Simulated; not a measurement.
A run. Input:

Input:
```yaml
crystal:
  lattice:
    - [4.5854705634, 0.0, 0.0]
    - [0.0, 4.5854705634, 0.0]
    - [0.0, 0.0, 29.0]
  periodic: [true, true, false]
  atoms:
    - { symbol: Si, position: [0.0, 0.0, 0.5] }
    - { symbol: Si, position: [0.5, 0.5, 0.5] }
    - { symbol: C, position: [0.1090737886, 0.6090737886, 0.5228290101] }
    - { symbol: C, position: [0.8909262114, 0.3909262114, 0.5228290101] }
    - { symbol: C, position: [0.6090737886, 0.8909262114, 0.4771709899] }
    - { symbol: C, position: [0.3909262114, 0.1090737886, 0.4771709899] }
kpoints:
  mp_grid: { grid: [8, 8, 1] }
basis: { xc_grid: 2 }
hamiltonian:
  xc: pbe
  pseudopotentials: { kind: paw }
scf:
  occupations: { method: gaussian, width: 0.005 }
relax:
  f_tol: 0.005
  max_steps: 150
output:
  eigenvalues: true
  stress: true
  write_potential: true
  volumetric_format: []
```

Output (shortened):

```
WARN output.stress: scf.convergence.dr2_threshold = 2.5e-8 eV (the default of a walk held to its f_tol) is looser than the 6e-10 eV advised for a printed …
Pseudopotential: Si, paw, valence charge 4
Pseudopotential: C, paw, valence charge 4
Functional definition: PBE
Crystal: 6 atoms, lattice volume = 609.770 Å³
Basis set: ecut = 420 eV, 11961 PW (Γ), exchange–correlation on 64×64×400 points (8 copies of the dense FFT grid, shifted against one another)
Bands: 18, of which v1, the nominal top of the filled ones, is band 12 counted from 1 (11 counted from 0)
Symmetry: 8 space group operations
Space group: P-421m (ITA 113), of the structure as read, at distance tolerance 8.5e-5 Å
k-points: 15 of 64
SCF iter   1: F=—  HF=-2271.268252 eV  |F-HF|=—  |Δ(HF+E_count)|=         —  Δρ=2.73e-3  dr2=3.82e-2  ethr=1.77e-3  ⟨swp⟩=13.2  Hψ=2485  notcnv=0
preconditioner: auto → Resta (q_TF=auto, 1.591 Å⁻¹)
SCF iter   2: F=—  HF=-2271.267346 eV  |F-HF|=—  |Δ(HF+E_count)|=   9.06e-4  Δρ=1.20e-3  dr2=6.55e-3  ethr=1.59e-4  ⟨swp⟩=4.0  Hψ=718  notcnv=0  defer=26
SCF iter   3: F=—  HF=-2271.270692 eV  |F-HF|=—  |Δ(HF+E_count)|=   3.35e-3  Δρ=4.08e-4  dr2=9.23e-4  ethr=2.73e-5  ⟨swp⟩=5.1  Hψ=620  notcnv=0  defer=26
SCF iter   4: F=—  HF=-2271.271318 eV  |F-HF|=—  |Δ(HF+E_count)|=   6.26e-4  Δρ=5.47e-5  dr2=1.72e-5  ethr=3.85e-6  ⟨swp⟩=5.7  Hψ=666  notcnv=0  defer=26
SCF iter   5: F=—  HF=-2271.271258 eV  |F-HF|=—  |Δ(HF+E_count)|=   5.94e-5  Δρ=1.24e-5  dr2=7.01e-7  ethr=7.16e-8  ⟨swp⟩=2.9  Hψ=613  notcnv=0  defer=26
iter 6 did not close the SCF: its close was put off until two iterations running show no level that it waits for move by more than its bar …
SCF iter   6: F=-2271.271259 eV  HF=-2271.271259 eV  |F-HF|=4.17e-8  |Δ(HF+E_count)|=   4.45e-7  Δρ=1.81e-6  dr2=1.77e-8  ethr=2.60e-9  ⟨swp⟩=27.3  Hψ=3169  notcnv=0
iter 7 did not close the SCF: its close was put off until two iterations running show no level that it waits for move by more than its bar …
SCF iter   7: F=-2271.271259 eV  HF=-2271.271259 eV  |F-HF|=9.53e-10  |Δ(HF+E_count)|=   4.39e-8  Δρ=3.64e-7  dr2=5.33e-10  ethr=7.39e-11  ⟨swp⟩=10.3  Hψ=2079  notcnv=0
SCF iter   8: F=-2271.271259 eV  HF=-2271.271259 eV  |F-HF|=6.37e-12  |Δ(HF+E_count)|=   1.03e-9  Δρ=5.85e-8  dr2=1.63e-11  ethr=2.22e-12  ⟨swp⟩=8.0  Hψ=1869  notcnv=0
SCF 1 converged in 8 iterations: F = -2271.271259 eV  dr2 = 1.63e-11
relax step   1: F+E_penalty+E_count = -2271.27125864 eV  Δ(F+E_penalty+E_count) = +0.000e0 eV  max|allowed force component| = 1.152e0 eV/Å  Δτ_max = 0.0000 Å  (8 SCF iters, dr2 threshold 6.25e-7 eV, accepted)
Crystal: 6 atoms, lattice volume = 609.770 Å³
iter 1 solved again at ethr=7.37e-4 eV; its pass at ethr=3.10e-3 eV (dr2=1.77e-1 eV) is discarded
SCF iter   1: F=—  HF=-2271.488088 eV  |F-HF|=—  |Δ(HF+E_count)|=         —  Δρ=5.83e-3  dr2=1.76e-1  ethr=7.37e-4  ⟨swp⟩=2.1  Hψ=1457  notcnv=0  defer=27
preconditioner: auto → Resta (q_TF=auto, 1.591 Å⁻¹)
SCF iter   2: F=—  HF=-2271.430195 eV  |F-HF|=—  |Δ(HF+E_count)|=   5.79e-2  Δρ=1.94e-3  dr2=7.60e-3  ethr=7.33e-4  ⟨swp⟩=2.9  Hψ=538  notcnv=0  defer=27
SCF iter   3: F=—  HF=-2271.430257 eV  |F-HF|=—  |Δ(HF+E_count)|=   6.23e-5  Δρ=6.92e-4  dr2=8.53e-4  ethr=3.17e-5  ⟨swp⟩=3.7  Hψ=618  notcnv=0  defer=28
SCF iter   4: F=—  HF=-2271.430517 eV  |F-HF|=—  |Δ(HF+E_count)|=   2.60e-4  Δρ=1.91e-4  dr2=1.40e-4  ethr=3.55e-6  ⟨swp⟩=3.2  Hψ=565  notcnv=0  defer=28
SCF iter   5: F=-2271.430507 eV  HF=-2271.430506 eV  |F-HF|=2.66e-7  |Δ(HF+E_count)|=   1.05e-5  Δρ=1.65e-5  dr2=8.51e-7  ethr=3.46e-7  ⟨swp⟩=26.1  Hψ=3786  notcnv=0
SCF 2 converged in 5 iterations: F = -2271.430507 eV  dr2 = 8.51e-7
relax step   2: F+E_penalty+E_count = -2271.43050652 eV  Δ(F+E_penalty+E_count) = -1.592e-1 eV  max|allowed force component| = 4.674e-1 eV/Å  Δτ_max = 0.0738 Å  (5 SCF iters, dr2 threshold 8.30e-5 eV, accepted)
Crystal: 6 atoms, lattice volume = 609.770 Å³
SCF iter   1: F=—  HF=-2271.446250 eV  |F-HF|=—  |Δ(HF+E_count)|=         —  Δρ=1.42e-3  dr2=1.12e-2  ethr=2.99e-4  ⟨swp⟩=2.9  Hψ=775  notcnv=0  defer=29
preconditioner: auto → Resta (q_TF=auto, 1.591 Å⁻¹)
SCF iter   2: F=—  HF=-2271.442613 eV  |F-HF|=—  |Δ(HF+E_count)|=   3.64e-3  Δρ=4.87e-4  dr2=6.26e-4  ethr=4.69e-5  ⟨swp⟩=3.8  Hψ=803  notcnv=0  defer=29
SCF iter   3: F=—  HF=-2271.442542 eV  |F-HF|=—  |Δ(HF+E_count)|=   7.17e-5  Δρ=1.90e-4  dr2=7.33e-5  ethr=2.61e-6  ⟨swp⟩=2.5  Hψ=488  notcnv=0  defer=29
SCF iter   4: F=-2271.442551 eV  HF=-2271.442550 eV  |F-HF|=1.18e-6  |Δ(HF+E_count)|=   8.33e-6  Δρ=5.45e-5  dr2=5.79e-6  ethr=5.69e-8  ⟨swp⟩=25.5  Hψ=3869  notcnv=0
SCF 3 converged in 4 iterations: F = -2271.442551 eV  dr2 = 5.79e-6
relax step   3: F+E_penalty+E_count = -2271.44255110 eV  Δ(F+E_penalty+E_count) = -1.204e-2 eV  max|allowed force component| = 1.901e-2 eV/Å  Δτ_max = 0.0149 Å  (4 SCF iters, dr2 threshold 1.37e-5 eV, accepted)
Crystal: 6 atoms, lattice volume = 609.770 Å³
iter 1 solved again at ethr=2.39e-8 eV; its pass at ethr=3.10e-3 eV (dr2=5.74e-6 eV) is discarded
SCF iter   1: F=—  HF=-2271.442524 eV  |F-HF|=—  |Δ(HF+E_count)|=         —  Δρ=5.44e-5  dr2=5.75e-6  ethr=2.39e-8  ⟨swp⟩=1.0  Hψ=900  notcnv=0
preconditioner: auto → Resta (q_TF=auto, 1.591 Å⁻¹)
SCF iter   2: F=—  HF=-2271.442551 eV  |F-HF|=—  |Δ(HF+E_count)|=   2.76e-5  Δρ=2.74e-5  dr2=1.29e-6  ethr=2.39e-8  ⟨swp⟩=2.3  Hψ=387  notcnv=0
SCF iter   3: F=—  HF=-2271.442552 eV  |F-HF|=—  |Δ(HF+E_count)|=   6.60e-7  Δρ=6.49e-6  dr2=2.47e-7  ethr=5.37e-9  ⟨swp⟩=2.3  Hψ=423  notcnv=0
SCF iter   4: F=-2271.442552 eV  HF=-2271.442552 eV  |F-HF|=9.96e-11  |Δ(HF+E_count)|=   4.17e-8  Δρ=6.20e-7  dr2=1.59e-9  ethr=1.04e-10  ⟨swp⟩=13.0  Hψ=2810  notcnv=0
SCF 4 converged in 4 iterations: F = -2271.442552 eV  dr2 = 1.59e-9
relax step   4: F+E_penalty+E_count = -2271.44255175 eV  Δ(F+E_penalty+E_count) = -6.536e-7 eV  max|allowed force component| = 2.013e-2 eV/Å  Δτ_max = 0.0000 Å  (4 SCF iters, accepted)
Crystal: 6 atoms, lattice volume = 609.770 Å³
SCF iter   1: F=—  HF=-2271.442649 eV  |F-HF|=—  |Δ(HF+E_count)|=         —  Δρ=1.61e-4  dr2=1.31e-4  ethr=7.91e-6  ⟨swp⟩=3.1  Hψ=752  notcnv=0  defer=29
preconditioner: auto → Resta (q_TF=auto, 1.591 Å⁻¹)
SCF iter   2: F=—  HF=-2271.442608 eV  |F-HF|=—  |Δ(HF+E_count)|=   4.09e-5  Δρ=5.43e-5  dr2=6.53e-6  ethr=5.44e-7  ⟨swp⟩=3.0  Hψ=695  notcnv=0  defer=29
SCF iter   3: F=—  HF=-2271.442637 eV  |F-HF|=—  |Δ(HF+E_count)|=   2.86e-5  Δρ=1.88e-5  dr2=6.71e-7  ethr=2.72e-8  ⟨swp⟩=2.3  Hψ=418  notcnv=0  defer=29
SCF iter   4: F=—  HF=-2271.442637 eV  |F-HF|=—  |Δ(HF+E_count)|=   1.34e-7  Δρ=6.08e-6  dr2=1.25e-7  ethr=2.80e-9  ⟨swp⟩=3.3  Hψ=570  notcnv=0  defer=29
SCF iter   5: F=-2271.442637 eV  HF=-2271.442637 eV  |F-HF|=2.56e-10  |Δ(HF+E_count)|=   3.88e-9  Δρ=5.94e-7  dr2=1.07e-9  ethr=1.05e-10  ⟨swp⟩=18.5  Hψ=2675  notcnv=0
SCF 5 converged in 5 iterations: F = -2271.442637 eV  dr2 = 1.07e-9
relax step   5: F+E_penalty+E_count = -2271.44263679 eV  Δ(F+E_penalty+E_count) = -8.504e-5 eV  max|allowed force component| = 1.969e-3 eV/Å  Δτ_max = 0.0019 Å  (5 SCF iters, accepted)
WARN: The output density's exchange-correlation potential varies sharply where the density is thin …
the relaxation is at rest under the 8 symmetry operations that the run kept from its start: a minimum is not shown …
SCF converged after 5 iterations
Stability not checked: this state was not tested for a lower state beside it, because too few of the mixer's solves of this state at the end of the SCF gave a …
Free energy (F): -2271.442637 eV
Harris-Foulkes:  -2271.442637 eV  (|F-HF|=2.56e-10)
Internal energy: -2271.442637 eV  (E = F + TS)
E sigma→0 (E₀):  -2271.442637 eV
Fermi energy:    -4.359881 eV
--- Per-component energies (eV) ---
  E_band       = -269.739209
  E_kinetic    = 429.437398
  E_local      = -16546.900822  (includes V_loc(G=0)·N_el)
  E_nonlocal   = 158.442449
  E_hartree    = 8022.483979
  E_xc         = -298.514796
  E_vxc        = -326.029323  (∫ρ·V_xc dr)
  E_paw        = -1420.874365  (= ΣΔE_a)
  E_vpaw       = -29.657907  (= ΣTr[D̂ρ^β])
  E_aug_tail   = 0.000040  (compensation charges beyond the density's cutoff)
  E_ewald      = 7384.483481
  E_smearing   =  0.000000  (= −TS)
  E_closure    = 0.000000  (closes the sum)
  Σ components = -2271.442637   (vs F -2271.442637, Δ=0.00e0)
  [band-id]    e_kinetic+e_local+e_nonlocal+2·e_hartree+e_vxc+e_vpaw+e_augmentation_tail = -269.740208   (vs E_band -269.739209, Δ=-9.99e-4)
--- Forces (eV/Å), atoms counted from 1 ---
  atom   1  Si     0.00000000     0.00000000     0.00000000
  atom   2  Si     0.00000000     0.00000000     0.00000000
  atom   3  C     -0.00188295    -0.00188295     0.00196933
  atom   4  C      0.00188295     0.00188295     0.00196933
  atom   5  C     -0.00188295     0.00188295    -0.00196933
  atom   6  C      0.00188295    -0.00188295    -0.00196933
  max |Σ_I F_I| component: 0.00e0 eV/Å
--- 2D stress c σ (N/m, compression-positive) ---
       -5.238214       0.000000       0.000000
        0.000000      -5.238214       0.000000
        0.000000       0.000000       0.000000
  P = ½ c Tr σ = -5.2382 N/m
--- Band table (eV; the first three rows and the last of 15) ---
  k-point 0: bands = ["-20.2133", "-18.1298", "-13.2366", "-13.2366", "-11.7922", "-11.4806", "-9.5445", "-9.3513", "-9.3513", "-7.7074", "-7.1073", "-5.0210", "-2.9077", "-2.9077", "-1.2223 (-1.2223°)", "-0.8229 (-0.8229°)", "-0.1888", "0.2440"]
  k-point 1: bands = ["-20.1423", "-18.2014", "-13.5565", "-13.2046", "-12.0132", "-11.0003", "-9.6912", "-9.3123", "-9.1017", "-7.5134", "-7.1467", "-5.1932", "-3.1148", "-2.7458", "-0.9739 (-0.9739°)", "-0.7909 (-0.7909°)", "-0.0731", "0.3009"]
  k-point 2: bands = ["-19.9349", "-18.4227", "-13.9488", "-13.2218", "-12.3250", "-10.7335", "-9.5272", "-8.9579", "-8.5927", "-7.3589", "-7.2018", "-5.4793", "-3.4648", "-2.5387", "-0.7951 (-0.7951°)", "-0.4671 (-0.4670°)", "0.0618", "0.2674"]
  k-point 14: bands = ["-18.8545", "-18.8545", "-15.4601", "-15.4601", "-9.8221", "-9.8221", "-9.4259", "-9.4259", "-7.1669", "-7.1669", "-5.4637", "-5.4637", "-3.6469", "-3.6469", "-0.6665", "-0.6665", "0.1426", "0.1426"]
  ° read free of the cell's end (the report's vacuum.weakly_bound_levels)
--- Relaxed structure (5 steps of the walk, 5 accepted, 0 SCFs on fresh bases) ---
  F+E_penalty+E_count = -2271.44263679 eV   max|allowed force component| = 1.969e-3 eV/Å
  cell:  # Å, volume = 609.7697 Å³
    - [4.5854705634, 0.0, 0.0]
    - [0.0, 4.5854705634, 0.0]
    - [0.0, 0.0, 29.0]
  atoms:
    - { symbol: Si, position: [0.0, 0.0, 0.4999999999999999] }
    - { symbol: Si, position: [0.5, 0.5, 0.4999999999999999] }
    - { symbol: C, position: [0.10536454190552147, 0.6053645419055216, 0.5199750107682667] }
    - { symbol: C, position: [0.8946354580944783, 0.3946354580944786, 0.5199750107682667] }
    - { symbol: C, position: [0.6053645419055216, 0.8946354580944783, 0.48002498923173315] }
    - { symbol: C, position: [0.3946354580944786, 0.10536454190552147, 0.48002498923173315] }
```

Cost: roughly 80 core-seconds on shared cores.

This run is a variant of the relaxed cell: strain +4 % along x, +4 % along y, atoms relaxed.

The layer was typed in or built on a layer type; whether it exists free-standing was not checked. The strained cell keeps its size and symmetry.

Potentials: the later of the program's two PAW sets.

The program is a plane-wave DFT code.
